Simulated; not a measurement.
**Question.** Monolayer Zr₂NO₂ (M2XT2 MXene (mixed sites)-type, P3m1 in the vacuum cell, 5 atoms) is relaxed with r²SCAN+D4 in a plane-wave PAW code. What in-plane lattice and thickness result?

**Answer.** a = 3.218 Å; 4.79 Å between the outermost nuclei.

Electronic character: metallic. Work function: 5.56 from the upper, 4.59 eV from the lower vacuum level. Step of the vacuum level across the layer: 0.97 eV. Magnetic order: ferromagnetic. Net moment: 0.15 μB per atom. Bader charges: O -1.32 to -1.27, Zr +2.08 to +2.42, N -1.91 e.

The layer was typed in or built on a layer type; whether it exists free-standing was not checked. The cell was relaxed with r²SCAN+D4 under the symmetry of its start; its stability against distortions is not shown here. Spin order of the final state: ferromagnetic, the only order run, not a proven ground state. Other orbital occupations within this spin state were not tried. No Hubbard U is applied.

Potentials: the later of the program's two PAW sets.
